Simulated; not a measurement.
Problem. ZrS in space group P4/nmm (No. 129; Zr on 2c, S on 2c) is relaxed with the unnamed program at the PBE level (PAW). What lattice parameters of the conventional cell result?

Solution. a = 3.605 Å, c = 5.541 Å.

Problem. Give the free coordinates with the occupied sites.

Solution. In one choice of origin and axes:

```csv
atom,site,symmetry,x,y,z
Zr,2c,4mm,0.5000,0.0000,0.1871
S,2c,4mm,0.0000,0.5000,0.2962
```

Problem. Is it a metal or does it have a gap at this level?

Solution. No gap at this level.

The first step of the workflow began from a Materials Project structure, measured or hypothetical; the Crystallography Open Database files this formula in space group No. 129, but the cells were not matched. Its standing as an ambient phase is unchecked. The cell was relaxed with PBE under the symmetry of its start; its stability against distortions is not shown here. The run is not spin-polarised. Scalar-relativistic: spin–orbit coupling is off unless named, which matters more the heavier the elements.

Potentials: the earlier of the program's two PAW sets.
